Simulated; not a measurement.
GaN (rock salt, space group No. 225) at seven volumes, DFT-HSE06 with PAW potentials, scaled uniformly. One row is withheld.

```
V (Å³/atom)  P (GPa)
-----------  -------
8.482          29.04
8.762              ?
9.042           8.13
9.321          -0.03
9.601          -6.96
9.881         -12.85
10.160        -17.84
```

Question: Fit the shown pressures and predict the withheld one.

Answer: P = (3/2)B₀(x^(7/2) − x^(5/2))[1 + (3/4)(B′ − 4)(x − 1)] with x = (V₀/V)^(2/3). Least squares on the six rows gives V₀ = 9.320 Å³/atom, B₀ = 250 GPa, B′ = 4.41. At V = 8.762, x = 1.0420 and P = 17.69 GPa. The run itself gave 17.74 GPa.

Space group Fm-3m (rock salt). This is a known high-pressure phase of the composition, relaxed here to zero pressure and then scaled in volume, without thermal motion. Symmetry was held in the HSE06 relaxation; its stability against distortions is not shown here.

Potentials: the later of the program's two PAW sets.
